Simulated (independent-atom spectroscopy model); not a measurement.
Model calculation of the specular X-ray reflectivity by Parratt recursion with Névot-Croce roughness and Henke factors; no beam divergence or background; θ is the grazing angle of incidence, not 2θ. Photon energy 17479.3 eV (λ = 0.7093 Å).

Question: A film of HfO₂ lies on GaN (density 6.15 g/cm³, roughness 0.89 nm). What thickness, density and surface roughness give this curve?

(θ (°), log₁₀ R): (0.060, -0.02), (0.070, -0.03), (0.080, -0.03), (0.090, -0.04), (0.100, -0.05), (0.110, -0.05), (0.120, -0.06), (0.130, -0.07), (0.140, -0.09), (0.150, -0.11), (0.160, -0.14), (0.170, -0.22), (0.180, -0.47), (0.190, -0.75), (0.200, -0.89), (0.210, -1.21), (0.220, -1.30), (0.230, -1.32), (0.240, -1.52), (0.250, -1.77), (0.260, -1.78), (0.270, -1.76), (0.280, -1.89), (0.290, -2.12), (0.300, -2.24), (0.310, -2.19), (0.320, -2.19), (0.330, -2.32), (0.340, -2.54), (0.350, -2.64), (0.360, -2.58), (0.370, -2.57), (0.380, -2.67), (0.390, -2.87), (0.400, -3.00), (0.410, -2.96), (0.420, -2.92), (0.430, -2.98), (0.440, -3.15), (0.450, -3.32), (0.460, -3.34), (0.470, -3.28), (0.480, -3.29), (0.490, -3.40), (0.500, -3.58), (0.510, -3.68), (0.520, -3.65), (0.530, -3.61), (0.540, -3.66), (0.550, -3.80), (0.560, -3.97), (0.570, -4.01), (0.580, -3.96), (0.590, -3.95), (0.600, -4.04), (0.610, -4.19), (0.620, -4.32), (0.630, -4.33), (0.640, -4.28), (0.650, -4.30)

Answer: The curve was made with thickness 34.2 nm, density 8.29 g/cm³ and roughness 0.75 nm. In a fit the fringe spacing fixes the thickness, the fringe contrast, and the critical angle where the film's is the higher one, the density, and the decay at high angle the roughness. Three successive clear minima on this grid, from 0.51° to 0.63°, give λ/(2Δsin θ) ≈ 34 nm without a refraction correction.
